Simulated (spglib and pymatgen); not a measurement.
Ga: one structure

```
CELL_PARAMETERS angstrom
      3.81696    -2.32663     0.00000
      3.81696     2.32663     0.00000
      0.00000     0.00000     4.48825
ATOMIC_POSITIONS crystal
  Ga 0.99031 0.33445 0.25000
  Ga 0.00969 0.66555 0.75000
  Ga 0.33445 0.99031 0.75000
  Ga 0.66555 0.00969 0.25000
```

### Question
Compute the reciprocal basis b1, b2, b3 (a_i·b_j = 2π δ_ij).

### Answer
rows in 1/Å:
```
 0.8231  -1.3503   0.0000
 0.8231   1.3503   0.0000
 0.0000   0.0000   1.3999
```

Zone volume 3.112 Å⁻³.

### Question
Reduce the Γ-centred 6×6×6 Monkhorst–Pack mesh by symmetry and time reversal: how many points are left?

### Answer
52 of 216.

Coordinates from mp-1067880 of the Materials Project (computed, not measured). Analysis: spglib and pymatgen, 0.01 Å.
